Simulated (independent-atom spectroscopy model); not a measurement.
**X-ray reflectivity of InP / GaN**

Simulated: specular X-ray reflectivity by Parratt recursion with Névot-Croce roughness and Henke factors; no beam divergence or background; θ is the grazing angle of incidence, not 2θ. Photon energy 17479.3 eV; layers from the top.

```csv
layer,density (g/cm³),thickness (nm),roughness of its top (nm)
InP,4.45,51.2,0.91
GaN,6.15,substrate,0.14
```

(θ (°), log₁₀ R): (0.060, -0.01), (0.070, -0.01), (0.080, -0.02), (0.090, -0.02), (0.100, -0.02), (0.110, -0.03), (0.120, -0.04), (0.130, -0.11), (0.140, -0.24), (0.150, -0.70), (0.160, -0.67), (0.170, -1.25), (0.180, -1.05), (0.190, -2.43), (0.200, -1.56), (0.210, -1.55), (0.220, -2.66), (0.230, -2.03), (0.240, -1.86), (0.250, -2.53), (0.260, -2.69), (0.270, -2.15), (0.280, -2.43), (0.290, -3.64), (0.300, -2.60), (0.310, -2.48), (0.320, -3.13), (0.330, -3.43), (0.340, -2.74), (0.350, -2.87), (0.360, -4.02), (0.370, -3.33), (0.380, -2.96), (0.390, -3.30), (0.400, -5.08), (0.410, -3.39), (0.420, -3.22), (0.430, -3.75), (0.440, -4.65), (0.450, -3.51), (0.460, -3.48), (0.470, -4.23), (0.480, -4.41), (0.490, -3.67), (0.500, -3.75), (0.510, -4.74), (0.520, -4.36), (0.530, -3.84), (0.540, -4.02), (0.550, -5.17), (0.560, -4.38), (0.570, -4.02), (0.580, -4.28), (0.590, -5.29), (0.600, -4.45), (0.610, -4.20), (0.620, -4.52), (0.630, -5.23), (0.640, -4.54), (0.650, -4.37)

The reflectivity stays below one half from 0.15° on. Away from its ends the grid shows 15 minima deeper than 0.02 in log₁₀ R, and log₁₀ R is -4.4 at 0.65°. Above the critical angle this step would barely resolve the fastest fringes.
